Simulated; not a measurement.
A calculation with the unnamed code. Plane-wave DFT: natural occupations of the f shells on orthogonalised atomic orbitals at the end of the run, rising, by spin; atoms or cell relaxed as the task says.

```
cell
1.0
     0.0000    0.0000    6.2532
     7.1065    0.0000    0.0000
     0.0000    7.1065    0.0000
Nd Y V O
1 3 4 16
Direct
  0.5000 0.4978 0.5022
  0.0000 0.0012 0.9988
  0.2519 0.9987 0.4986
  0.7481 0.5014 0.0013
  0.5000 0.0013 0.9987
  0.0000 0.4988 0.5012
  0.2463 0.5015 0.0016
  0.7537 0.9984 0.4985
  0.0723 0.6865 0.0014
  0.5751 0.1791 0.4981
  0.3251 0.0011 0.1833
  0.8299 0.4988 0.6887
  0.8301 0.4988 0.3138
  0.3249 0.0011 0.8141
  0.0732 0.3158 0.0015
  0.5742 0.8186 0.4979
  0.4258 0.5021 0.1814
  0.9268 0.9985 0.6842
  0.6751 0.1859 0.9989
  0.1699 0.6862 0.5012
  0.1701 0.3113 0.5012
  0.6749 0.8167 0.9989
  0.4249 0.5019 0.8209
  0.9277 0.9986 0.3135
```

Starting moments (μB): Nd 4; others 0.

| quantity | value |
| --- | --- |
| cell charge | -1 e |
| spin | collinear |
| scf start | searched state |
| lower state search | off |
| functional | PBEsol |
| wave cutoff | 420 eV |
| k mesh | 2, 2, 2 |
| k shift | 0.5, 0.5, 0.5 mesh steps |
| gaussian smearing | 0.02 eV |
| task | relax atoms |

| hubbard element | hubbard shell | hubbard u eff (eV) |
| --- | --- | --- |
| Nd | f | 4 |
| V | d | 3.25 |

Task: How are the f shells occupied at the end?

Result: 

```csv
shell atom,shell element,shell spin,shell occupation 1 (e),shell occupation 2 (e),shell occupation 3 (e),shell occupation 4 (e),shell occupation 5 (e),shell occupation 6 (e),shell occupation 7 (e)
1,Nd,up,0.02,0.02,0.03,0.04,0.99,0.99,0.99
1,Nd,down,0.01,0.01,0.01,0.02,0.02,0.03,0.03
```

Time and hardware: 5 timed runs behind this needed 1.8 s to 3.4 min of wall time each (median 28 s), on 8 threads of Arm Neoverse V2. For example: PBEsol+U single point (24 atoms), 1.8 s; PBEsol+U cell relaxation (12 atoms), 28 s; PBEsol phonon run, 81 s; PBEsol+U relaxation (24 atoms), 3.4 min. Launch command: `dft run input.yaml --threads 8 --pin off --max-ram 16384MiB --backend cpu --events-out ev --progress --plain --runs-dir out`. Each time covers all that its run computed. The hosts were shared with other jobs. The program was a development build.
